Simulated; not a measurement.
Input file for the unnamed code:

Unnamed-code input:
```yaml
crystal:
  lattice:
    - [3.9937253567, 0.0, 0.0]
    - [0.0, 3.9937597145, 0.0]
    - [0.0, 0.0, 11.186991033]
  atoms:
    - { symbol: Zn, position: [0.0, 0.0, 0.9933997551] }
    - { symbol: S, position: [0.0, 0.5, 0.8763689276] }
    - { symbol: Zn, position: [0.5, 0.5, 0.7596011795] }
    - { symbol: S, position: [0.5, 0.0, 0.6435473837] }
    - { symbol: Zn, position: [0.0, 0.0, 0.5271983539] }
    - { symbol: S, position: [0.0, 0.5, 0.4107129281] }
    - { symbol: Zn, position: [0.5, 0.5, 0.2934390211] }
    - { symbol: Te, position: [0.5, 0.0, 0.1435664512] }
kpoints:
  mp_grid: { grid: [7, 7, 3] }
basis: { xc_grid: 2 }
hamiltonian:
  xc: pbe
  pseudopotentials: { paw: { folder: ./paw }, kind: paw }
scf:
  occupations: { method: gaussian, width: 0.01 }
relax:
  f_tol: 0.01
  max_steps: 60
  cell: { stress_tol: 0.008 }
output: { eigenvalues: true }
```

Output (shortened):

```
Relaxation: its limit of steps is 60 (relax.max_steps)
Pseudopotentials: kind: paw
Pseudopotential: Zn, paw, valence charge 12
Pseudopotential: S, paw, valence charge 6
Pseudopotential: Te, paw, valence charge 16
Functional definition: PBE
Crystal: 8 atoms, lattice volume = 178.432 Å³
Basis set: ecut = 420 eV, 3485 PW (Γ), exchange–correlation on 54×54×150 points (8 copies of the dense FFT grid, shifted against one another)
Bands: 50, of which v1, the nominal top of the filled ones, is band 41 counted from 1 (40 counted from 0)
Symmetry: 4 space group operations
Space group: Pmm2 (ITA 25), of the structure as read, at distance tolerance 5.6e-5 Å
k-points: 32 of 147 (time reversal used)
Initial density: superposition of atomic densities (chi_scale 0.1, normalization cell, long waves kept (reshape's long-wave potential 0.49 eV rms))
Initial wavefunctions: pseudopotential atomic-orbital guess
Eigensolver: davidson
Functional: x = pbe(κ = 0.804, μ = 0.2195149727645171), c = pbe(β = 0.06672455060314922)
all-band conjugate gradients solve this SCF's bands
SCF 1 converged in 10 iterations: F = -22967.873847 eV  dr2 = 9.33e-8
relax step   1: F+E_penalty+E_count = -22967.87384652 eV  Δ(F+E_penalty+E_count) = +0.000e0 eV  max|allowed force component| = 1.082e-2 eV/Å  Δτ_max = 0.0000 Å  P = -0.008 GPa  Ω = 178.432 Å³  (10 SCF iters, dr2 threshold 1.00e-7 eV, accepted)
density extrapolation: transplant  |δρ|_rms = 2.694e-2 e/Å³  SAD shift = 3.321e-3 e/Å³
Crystal: 8 atoms, lattice volume = 178.425 Å³
Initial density: handed on by an earlier stage of this run
Initial wavefunctions: those handed on with the density
SCF 2 converged in 6 iterations: F = -22967.873881 eV  dr2 = 1.24e-9
relax step   2: F+E_penalty+E_count = -22967.87388135 eV  Δ(F+E_penalty+E_count) = -3.483e-5 eV  max|allowed force component| = 6.735e-3 eV/Å  Δτ_max = 0.0013 Å  P = -0.005 GPa  Ω = 178.425 Å³  energy of the carried Pulay correction = +3.313e-6 eV  (6 SCF …
density extrapolation: transplant  |δρ|_rms = 2.694e-2 e/Å³  SAD shift = 2.136e-3 e/Å³
Crystal: 8 atoms, lattice volume = 178.407 Å³
SCF 3 converged in 5 iterations: F = -22967.873899 eV  dr2 = 8.20e-10
relax step   3: F+E_penalty+E_count = -22967.87389879 eV  Δ(F+E_penalty+E_count) = -1.744e-5 eV  max|allowed force component| = 1.702e-3 eV/Å  Δτ_max = 0.0009 Å  P = +0.001 GPa  Ω = 178.407 Å³  energy of the carried Pulay correction = +1.106e-5 eV  (5 SCF …
Crystal: 8 atoms, lattice volume = 178.407 Å³
Initial wavefunctions: pseudopotential atomic-orbital guess (no wavefunctions were taken with the density)
SCF 4 converged in 8 iterations: F = -22967.873893 eV  dr2 = 3.38e-13
relax step   4: F+E_penalty+E_count = -22967.87389274 eV  Δ(F+E_penalty+E_count) = +6.051e-6 eV  max|allowed force component| = 1.700e-3 eV/Å  Δτ_max = 0.0000 Å  P = +0.001 GPa  Ω = 178.407 Å³  stress off target by 5.06e-3 GPa  SCF on the basis re-selected at …
SCF converged after 8 iterations
Free energy (F): -22967.873893 eV
Harris-Foulkes:  -22967.873893 eV  (|F-HF|=0.00e0)
Internal energy: -22967.873893 eV  (E = F + TS)
E sigma→0 (E₀):  -22967.873893 eV
Fermi energy:    6.932369 eV
--- Per-component energies (eV) ---
  E_band       = -269.618260
  E_kinetic    = 1075.578446
  E_local      = -10889.356449  (includes V_loc(G=0)·N_el)
  E_nonlocal   = 3452.288609
  E_hartree    = 4377.123075
  E_xc         = -700.437708
  E_vxc        = -550.872267  (∫ρ·V_xc dr)
  E_paw        = -14091.545068  (= ΣΔE_a)
  E_vpaw       = -2111.501811  (= ΣTr[D̂ρ^β])
  E_aug_tail   = -0.000951  (compensation charges beyond the density's cutoff)
  E_ewald      = -6191.523846
  E_smearing   =  0.000000  (= −TS)
  E_closure    = 0.000000  (closes the sum)
  Σ components = -22967.873893   (vs F -22967.873893, Δ=0.00e0)
--- Forces (eV/Å), atoms counted from 1 ---
  atom   1  Zn     0.00000000     0.00000000    -0.00005969
  atom   2  S      0.00000000     0.00000000     0.00020207
  atom   3  Zn     0.00000000     0.00000000     0.00097460
  atom   4  S      0.00000000     0.00000000    -0.00027685
  atom   5  Zn     0.00000000     0.00000000     0.00003501
  atom   6  S      0.00000000     0.00000000     0.00108706
  atom   7  Zn     0.00000000     0.00000000    -0.00026245
  atom   8  Te     0.00000000     0.00000000    -0.00169976
  max |Σ_I F_I| component: 7.16e-9 eV/Å
--- Stress (GPa, compression-positive) ---
        0.000236       0.000000       0.000000
        0.000000       0.005063       0.000000
        0.000000       0.000000      -0.001175
  P = ⅓ Tr σ = 0.0014 GPa (0.014 kbar)
  The stress holds the Pulay correction. Without it, at fixed plane waves, as pw.x and ABINIT print it: P = -0.0676 GPa
  The stress includes an estimate of the error left by incomplete SCF convergence (largest component  0.0000 GPa; it does not cover the PAW one-centre terms).
--- Band table (eV; the first three rows and the last of 32) ---
  k-point 0: bands = ["-29.5183", "-29.5158", "-29.5158", "-29.4810", "-29.4685", "-7.1030", "-6.6790", "-6.2800", "-4.7688", "-0.5868", "-0.5707", "-0.5707", "-0.5690", "-0.5497", "-0.4641", "-0.4640", "-0.4151", "-0.3854", "-0.3853", "-0.2565", "-0.2562", …
  k-point 1: bands = ["-29.5183", "-29.5158", "-29.5158", "-29.4810", "-29.4685", "-7.0885", "-6.7213", "-6.2463", "-4.7754", "-0.5844", "-0.5664", "-0.5664", "-0.5655", "-0.5523", "-0.4829", "-0.4828", "-0.4116", "-0.3588", "-0.3586", "-0.2691", "-0.2688", …
  k-point 2: bands = ["-29.5181", "-29.5161", "-29.5158", "-29.4804", "-29.4687", "-7.0202", "-6.6280", "-6.2617", "-4.7047", "-0.5727", "-0.5611", "-0.5447", "-0.5341", "-0.5187", "-0.4690", "-0.4533", "-0.3997", "-0.3950", "-0.3734", "-0.2681", "-0.2532", …
  k-point 31: bands = ["-29.5169", "-29.5169", "-29.5161", "-29.4746", "-29.4703", "-6.1972", "-6.1636", "-6.1467", "-3.9446", "-0.5356", "-0.5222", "-0.4389", "-0.4332", "-0.3499", "-0.3129", "-0.3059", "-0.2777", "-0.2692", "-0.2517", "-0.2244", "-0.2129", …
  band table: 50 of 50 bands, residual norms ≤ 1.0e-3 eV
--- Relaxed structure (3 steps of the walk, 3 accepted, 1 SCFs on fresh bases) ---
  F+E_penalty+E_count = -22967.87389274 eV   max|allowed force component| = 1.700e-3 eV/Å   (the final SCF, on the basis selected at the relaxed cell)
to start a new deck from the relaxed geometry:
  cell:  # Å, volume = 178.4066 Å³
    - [3.992119164944086, 0.0, 0.0]
    - [0.0, 3.991941429001775, 0.0]
    - [0.0, 1.6063677550040825e-19, 11.194978039585138]
  atoms:
    - { symbol: Zn, position: [0.0, 0.0, 0.9934694694607779] }
    - { symbol: S, position: [0.0, 0.5000000000000001, 0.8763050674495426] }
    - { symbol: Zn, position: [0.5000000000000001, 0.5000000000000001, 0.7596340315699955] }
    - { symbol: S, position: [0.5000000000000001, 0.0, 0.6434696713856359] }
    - { symbol: Zn, position: [0.0, 0.0, 0.527302803657377] }
    - { symbol: S, position: [4.276423536147513e-50, 0.5000000000000001, 0.4106386551998998] }
    - { symbol: Zn, position: [0.5000000000000001, 0.5000000000000001, 0.29351324675482365] }
    - { symbol: Te, position: [0.5000000000000001, 0.0, 0.14350105472194752] }
```

Cost: very roughly 2.4 core-minutes on shared cores.

Space group P-4m2 at a looser tolerance; the run itself found and used only Pmm2, as a and b differ slightly. The start of the workflow was typed in or built on a structure type; neither database checked (COD, Materials Project) lists it. Whether it is the stable phase at ambient conditions was not checked. The PBE relaxation kept the symmetry of its start; its stability against distortions is not shown here. Spin–orbit coupling is left out wherever it is not named.

Potentials: the earlier of the program's two PAW sets.

The unnamed code is a plane-wave DFT program.
